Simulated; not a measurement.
## Polymorphs of HgIrRu

All numbers below come from DFT PBE, scalar-relativistic, plane waves, PAW. All cells share a 420 eV cutoff and Γ-centred k meshes spaced at most about 0.3 Å⁻¹ (about 0.25 or finer for metals, 2π included). No spin polarisation.

The zero of energy is the elements' standard structures at the same level; no fitted shifts are applied. The references include crystalline Hg.

These are static total energies at zero pressure. Larger cells and other orderings weren't all tried, so the list isn't exhaustive. These runs have no spin–orbit coupling, which can matter for Hg and Ir.

Invented guesses were relaxed alike, and ends that match in structure were merged. ΔE counts from the first row. Coordination counts all near atoms (those within 1.25 times the shortest distance at each site; a plus sign parts nearer from farther groups). The ends were matched against large subsets of the Crystallography Open Database and the Materials Project, so a missing match doesn't prove that a structure is unreported.

```json
{"#": "1", "reached from": "SrHCl type (P4/nmm)", "type and space group": "P4/nmm (No. 129)", "atoms": "6", "Å³/atom": "17.2", "coordination": "Hg 5+4+4, Ru 8+4, Ir 9", "ΔE (meV/atom)": "0", "gap on mesh (eV)": "0.00", "in databases": "no match"}
{"#": "2", "reached from": "CaPPt type (P-6m2)", "type and space group": "P-6m2 (No. 187)", "atoms": "3", "Å³/atom": "16.5", "coordination": "Hg 14, Ru 11, Ir 11", "ΔE (meV/atom)": "99", "gap on mesh (eV)": "0.00", "in databases": "no match"}
{"#": "3", "reached from": "random cell", "type and space group": "P4/mmm (No. 123)", "atoms": "3", "Å³/atom": "22.2", "coordination": "Hg 4, Ru 2+4, Ir 2", "ΔE (meV/atom)": "1059", "gap on mesh (eV)": "0.00", "in databases": "no match"}
```

The lowest: Space group P4/nmm (No. 129), tetragonal, a = 3.806 Å, c = 7.133 Å. Hg has 5 Ir at 2.77–2.82 Å and 4 Ru at 3.13 Å; Ru has 4 Ir at 2.64 Å, 4 Ru at 2.69 Å and 4 Hg at 3.13 Å; Ir has 4 Ru at 2.64 Å and 5 Hg at 2.77–2.82 Å. Its energy over the elements is +0.50 eV/atom. A positive value: parting into the elements would lower its energy. An observed structure of this formula, if there is one, may be missing.

```
Hg Ru Ir
1.0
     3.80563    0.00000    0.00000
     0.00000    3.80563    0.00000
     0.00000    0.00000    7.13331
Hg Ru Ir
2 2 2
Cartesian
  0.0000 1.9028 2.4825
  1.9028 0.0000 4.6508
  0.0000 0.0000 0.0000
  1.9028 1.9028 0.0000
  0.0000 1.9028 5.3024
  1.9028 0.0000 1.8309
```

The second: Space group P-6m2 (No. 187), hexagonal, a = 4.487 Å, c = 2.841 Å. Around Hg lie 2 Hg at 2.84 Å, 6 Ir at 2.95 Å and 6 Ru at 2.95 Å; Ru has 3 Ir at 2.59 Å, 2 Ru at 2.84 Å and 6 Hg at 2.95 Å; around Ir lie 3 Ru at 2.59 Å, 2 Ir at 2.84 Å and 6 Hg at 2.95 Å. Counting all near atoms, the first has Hg 5+4+4, Ru 8+4, Ir 9 and the second has Hg 14, Ru 11, Ir 11. Cells relaxed within their symmetry can be saddle points.

```xyz
3
Lattice="4.4870 0.0000 0.0000 -2.2435 3.8859 0.0000 0.0000 0.0000 2.8412" Properties=species:S:1:pos:R:3 pbc="T T T"
Hg    0.0000    0.0000    0.0000
Ru    2.2435    1.2953    1.4206
Ir    0.0000    2.5906    1.4206
```

Some structure types and database cells were kept out of the candidates from the start, so a known form may be missing.
